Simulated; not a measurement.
CdTe (wurtzite)

```xyz
4
Lattice="4.6315 0.0000 0.0000 -2.3158 4.0110 0.0000 0.0000 0.0000 7.5956" Properties=species:S:1:pos:R:3 pbc="T T T"
Cd     0.0000     2.6740     0.0022
Cd     2.3158     1.3370     3.8000
Te     0.0000     2.6740     2.8462
Te     2.3158     1.3370     6.6440
```

The volume is varied about the relaxed value V₀ at fixed cell shape. The atoms relax within the cell's symmetry.

Level of theory: r2SCAN (plane waves to 500 eV, PAW, scalar-relativistic). k mesh 8×8×5 (Γ-centred), Fermi-Dirac smearing 0.05 eV. Energies are smeared free energies. Stress and pressure are positive under compression. With the shape held, the modulus is that of even scaling; a crystal free to change shape is softer. CdTe was relaxed with its symmetry unable to fall. Spin-orbit coupling is left out, though Te is heavy. This structure of CdTe comes from the Materials Project and wasn't matched to a measured cell, so whether it has been observed is unchecked; the measured ambient cells at hand have space group No. 216. The zero of ΔE is the relaxed starting cell.

| V (Å³/atom) | ΔE (meV/atom) |
|---|---|
| 31.749 | 53.9 |
| 32.631 | 28.8 |
| 33.513 | 12.2 |
| 34.395 | withheld |
| 35.277 | 0.0 |
| 36.158 | 2.6 |
| 37.040 | 10.0 |
| 37.922 | 21.6 |
| 38.804 | 36.8 |

Question: Fit a third-order Birch-Murnaghan form (E₀, V₀, B₀, B₀′ free) to the given rows and predict ΔE at V = 34.395.

Answer: Least squares on the 8 given rows: ΔE = E₀ + (9V₀B₀/16)·y²·[2 + (B₀′ − 4)y], y = (V₀/V)^(2/3) − 1, with V₀ = 35.281 Å³/atom, B₀ = 40.08 GPa (160.2 GPa = 1 eV/Å³; the term in eV is multiplied by 1000), B₀′ = 4.63, E₀ = -0.01 meV/atom; root-mean-square residual 0.01 meV/atom. At 34.395 the fit gives 2.9 meV/atom; the calculation gives 2.9 meV/atom, the same to the digits shown. For the pressure the fit gives 1.08 GPa against the computed 1.08 GPa.

(Under strain, the slope of the energy per volume gives the stress and its curvature an elastic modulus.)
